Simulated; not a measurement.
Li2O (anti-fluorite, space group No. 225), the unnamed program at the PBE level (PAW), all energies at zero smearing, with the estimated change up to a 700 eV cutoff added, with one set of potentials and settings (totals compare only within such a set). Cell of 3 atoms (1 O, 2 Li): -979.869 eV.

```csv
element,reference phase,E (eV/atom)
O,"C2/m, 4 atoms in the cell, spin-polarised",-565.0000
Li,"Fm-3m, 1 atoms in the cell",-204.6902
```

Formation energy per atom, worked out: (-979.869 − 1×(-565.0000) − 2×(-204.6902))/3 = -1.829 eV/atom (-177 kJ per mol of atoms), at 0 K, without zero-point energy or fitted corrections.

The cell was relaxed with PBE under the symmetry of its start. The references are the lowest solids computed at this level, not always the standard phases (solids in place of the gases).

Potentials: the later of the program's two PAW sets.
